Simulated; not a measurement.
**Data sheet: Ag (DFT)**

Ag:
```yaml
crystal:
  lattice:
    - [2.78042, 0.00000, 0.00000]
    - [-1.39021, 2.40791, 0.00000]
    - [0.00000, 0.00000, 2.70480]
  atoms:
    - { symbol: Ag, position: [0.00000, 0.00000, 0.00000] }
```

Space group P6/mmm (No. 191), simple hexagonal; conventional cell a = 2.7804 Å, b = 2.7804 Å, c = 2.7048 Å, α = 90.00°, β = 90.00°, γ = 120.00°.

Method: PBEsol in a plane-wave PAW code. The cell and atoms are relaxed at this level. Other levels are named where they apply.

**Cell and energy**

* **Volume per atom**: 18.11 Å³
* **Density**: 9.89 g/cm³

**Electronic structure**

Electronic character: metallic (no gap)
Density of states at the Fermi level: 0.27 states/eV per atom (mean over ±0.08 eV)
Gap with spin–orbit coupling: none (metallic)

**Mechanics**

- Bulk modulus (Birch–Murnaghan fit) = 99.9 GPa
- Pressure derivative B′ = 5.6
- Elastic constants (relaxed ions, GPa) = C11 = 199, C12 = 96.6, C13 = 18.3, C33 = 236, C44 = -16.5
- Mechanical stability = unstable (C has a negative eigenvalue)

The start of the workflow was typed in or built on a structure type; neither database checked (COD, Materials Project) lists it. It is not the phase usual at ambient conditions (space group No. 225). The PBEsol relaxation kept the symmetry of its start. The run is not spin-polarised. As this level gives no gap, shear constants depend on the k-mesh and smearing (Fermi–Dirac, 0.1 eV here). Axis ratios of metals converge slowly with the k-mesh, so a and c are less sure than the volume. Spin–orbit coupling is left out wherever it is not named.

Potentials: the earlier of the program's two PAW sets. The files were generated under PBE; for other functionals the program regenerates the frozen cores, and for LDA and PBEsol the local potential too.
